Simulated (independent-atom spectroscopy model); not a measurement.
Calculated: angle-resolved photoelectron peak ratio of a uniform film on a substrate, with effective attenuation lengths from TPP-2M inelastic mean free paths (nominal band gaps) corrected for elastic scattering by the single-scattering albedo, Dirac-Hartree-Slater cross sections, magic-angle geometry in the dipole approximation. Angles are from the surface normal. Film AlN (3.06 g/cm³) on Al₂O₃ (3.95 g/cm³), photon energy 5414.7 eV, peaks N 1s (film) and O 1s (substrate).

Attenuation lengths: 8.63 nm for the film peak in the film, 8.43 nm for the substrate peak in the film and 8.53 nm in the substrate.

Question: The model is R = R∞·[1 − exp(−d/(L_f cos θ))]/exp(−d/(L_s cos θ)), with L_f and L_s the lengths of the film and substrate peaks in the film, and R∞ = 0.3715 the ratio of the two bulk signals. How thick is the film?

| emission angle (°) | film/substrate ratio |
| --- | --- |
| 0 | 1.57 |
| 10 | 1.62 |
| 20 | 1.79 |
| 30 | 2.14 |
| 40 | 2.86 |
| 45 | 3.50 |
| 50 | 4.53 |
| 55 | 6.32 |

Answer: d = 14 nm. At normal emission 1 − exp(−d/L_f) = 0.803 and exp(−d/L_s) = 0.190, which gives R ≈ 1.57.
